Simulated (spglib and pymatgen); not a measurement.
Space group P6₃/mmc (No. 194); a = b = 4.382 Å, c = 5.534 Å, α = β = 90.00°, γ = 120.00°

| atom | site | symmetry | x | y | z |
|---|---|---|---|---|---|
| Bi | 2c | -6m2 | 0.3333 | 0.6667 | 0.2500 |
| Pt | 2a | -3m. | 0.0000 | 0.0000 | 0.0000 |

Task: Decompose the zone-centre vibrations into irreducible representations and say which are IR or Raman active.

Result: Point group 6/mmm, 4 atoms in the primitive cell, 12 modes. Γ = B1g + E2g + 2A2u + B2u + 2E1u + E2u. Acoustic: A2u + E1u. IR active: A2u + E1u. Raman active: E2g. Silent: B1g + B2u + E2u. (Labels as in phonopy's character tables, standard setting.)

The structure is the DFT-relaxed one (GGA, GGA+U or r2SCAN) of Materials Project entry mp-1066078. Worked out with spglib and pymatgen to 0.01 Å.
